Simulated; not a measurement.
Q: Each is relaxed and computed with r²SCAN (plane waves, PAW). Which is the only metal?
(A) InP, P6_222 (In on 3c, P on 3d)
(B) Ca3BiP, anti-perovskite
(C) SrP2Os2, I4/mmm (Sr on 2a, P on 4e, Os on 4d)
(D) LiPS3, C2/m (Pearson symbol mS20)

A: C, SrP2Os2, I4/mmm (Sr on 2a, P on 4e, Os on 4d). SrP2Os2: metal; LiPS3: gap 2.12 eV (indirect); Ca3BiP: gap 0.64 eV (direct); InP: gap 0.42 eV. Typed or built starts, not in the databases checked: InP, P6_222 (In on 3c, P on 3d). Not the usual ambient phase: InP, P6_222 (In on 3c, P on 3d). Standing as an ambient phase not checked: SrP2Os2, I4/mmm (Sr on 2a, P on 4e, Os on 4d); LiPS3, C2/m (Pearson symbol mS20); Ca3BiP, anti-perovskite. All cells were relaxed under the symmetry of their starts (and spin orders); stability against distortions was not tested throughout. Rows with no word on spin ran without spin polarisation. Spin–orbit coupling is left out wherever it is not named.

Potentials: the later of the program's two PAW sets.
